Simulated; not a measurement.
**Fe in Fd-3m**

Space group Fd-3m, origin choice 1 (No. 227); a = b = c = 4.873 Å, α = β = γ = 90.00°

```json
[
 {"atom": "Fe", "site": "8a", "symmetry": "-43m", "x": "0.0000", "y": "0.0000", "z": "0.0000"}
]
```

The cell is strained by -2 % along [111]; perpendicular directions and fractional coordinates are kept.

### Question
Give the symmetry of the changed crystal and its independent sites.

### Answer
Trigonal, point group -3m (order 12, from 48), Pearson symbol hR2. (No energy is implied.) Sites in one of the equivalent settings:

Space group R-3m, hexagonal axes (No. 166); a = 3.4456 Å, b = 3.4456 Å, c = 8.2712 Å, α = 90.00°, β = 90.00°, γ = 120.00°

```
atom  site  symmetry       x       y       z
----  ----  --------  ------  ------  ------
Fe      6c        3m  0.0000  0.0000  0.1250
```

The structure was relaxed: PBE, not spin-polarised, no dispersion term. These elements were put into this structure type; it need not be a real phase. By spglib and pymatgen, symprec 0.01 Å.
